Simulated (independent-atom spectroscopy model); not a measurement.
# Photoelectron survey of Ca₂As

Material: Ca₂As, density 3.088 g/cm³ (from a cell in the Crystallography Open Database). Simulated survey. Each area is atoms × Dirac-Hartree-Slater cross section × dipole angular factor (unpolarised light) × TPP-2M mean free path, with flat transmission and tabulated elemental binding energies, so there are no chemical shifts. The TPP-2M gap parameter is set to 0, which shortens the paths if the solid is an insulator. Listed are full shells bound by more than 14 eV, with kinetic energy above 150 eV and area above 1 % of the strongest (a doublet is listed only if both partners pass the cuts on binding and kinetic energy, and then whole if its stronger partner passes 1 %); Auger lines and the 2s levels of N, O and F are left out, and shallow levels are bands in real solids.

Conditions: photon energy 1486.7 eV, 60° between source and analyser.

```tsv
binding energy (eV)	assignment	relative intensity
25.4	Ca 3p	18.5
41.7	As 3d	32.4
44.3	Ca 3s	13.3
141.2	As 3p3/2	47.0
146.2	As 3p1/2	24.3
204.7	As 3s	23.1
346.2	Ca 2p3/2	100.0
349.7	Ca 2p1/2	51.3
438.4	Ca 2s	77.4
```

Q: How do the shares of the listed intensity compare with the atomic fractions?

A: Ca: 67.2 % of the intensity, 66.7 % of the atoms; As: 32.8 % of the intensity, 33.3 % of the atoms. Subshell cross sections and mean free paths differ from peak to peak.
